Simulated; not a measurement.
LiF:
```xyz
2
Lattice="0.0000 1.9538 1.9538 1.9538 0.0000 1.9538 1.9538 1.9538 0.0000" Properties=species:S:1:pos:R:3 pbc="T T T"
Li     0.0000     0.0000     0.0000
F      1.9538     1.9538     1.9538
```

x, y and z are the axes in which the lattice vectors are written.

**Question.** Give the high-frequency dielectric tensor and the Born effective charge tensors of the independent atoms from DFPT, the unnamed program at the LDA level (PAW).

**Answer.** 
ε∞:
```
2.12  0.00  0.00
0.00  2.12  0.00
0.00  0.00  2.12
```
Z* of atom 1 (Li), rows: field, columns: displacement, in e:
```
1.04  0.00  0.00
0.00  1.04  0.00
0.00  0.00  1.04
```
Z* of atom 2 (F), rows: field, columns: displacement, in e:
```
-1.04   0.00   0.00
 0.00  -1.04   0.00
 0.00   0.00  -1.04
```

Space group Fm-3m (rock salt). The cell was relaxed with LDA under the symmetry of its start; phonons on a q-mesh show no instability.

Potentials: the earlier of the program's two PAW sets. The files were generated under PBE; for other functionals the program regenerates the frozen cores, and for LDA and PBEsol the local potential too.
